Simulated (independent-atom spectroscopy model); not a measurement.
# X-ray reflectivity of B₄C / SiC

Model calculation of the specular X-ray reflectivity by Parratt recursion with Névot-Croce roughness and Henke factors; no beam divergence or background; θ is the grazing angle of incidence, not 2θ. Photon energy 10000 eV; layers from the top.

```csv
layer,density (g/cm³),thickness (nm),roughness of its top (nm)
B₄C,2.19,3.18,0.14
SiC,3.21,substrate,0.55
```

(θ (°), log₁₀ R): (0.100, 0.00), (0.150, -0.01), (0.200, -0.03), (0.250, -1.17), (0.300, -1.78), (0.350, -2.26), (0.400, -2.70), (0.450, -3.12), (0.500, -3.53), (0.550, -3.86), (0.600, -4.03), (0.650, -4.05), (0.700, -4.01), (0.750, -3.97), (0.800, -3.96), (0.850, -3.97), (0.900, -3.99), (0.950, -4.04), (1.000, -4.09), (1.050, -4.16), (1.100, -4.24), (1.150, -4.33), (1.200, -4.43), (1.250, -4.54), (1.300, -4.65), (1.350, -4.77), (1.400, -4.90), (1.450, -5.02), (1.500, -5.14), (1.550, -5.25), (1.600, -5.34), (1.650, -5.40), (1.700, -5.45), (1.750, -5.49), (1.800, -5.51), (1.850, -5.53), (1.900, -5.55), (1.950, -5.57), (2.000, -5.59), (2.050, -5.62), (2.100, -5.66), (2.150, -5.70), (2.200, -5.75), (2.250, -5.79), (2.300, -5.85), (2.350, -5.90), (2.400, -5.95), (2.450, -6.00), (2.500, -6.06), (2.550, -6.11)

The reflectivity stays below one half from 0.25° on. Away from its ends the grid shows 1 minimum deeper than 0.02 in log₁₀ R, and log₁₀ R is -6.1 at 2.55°.
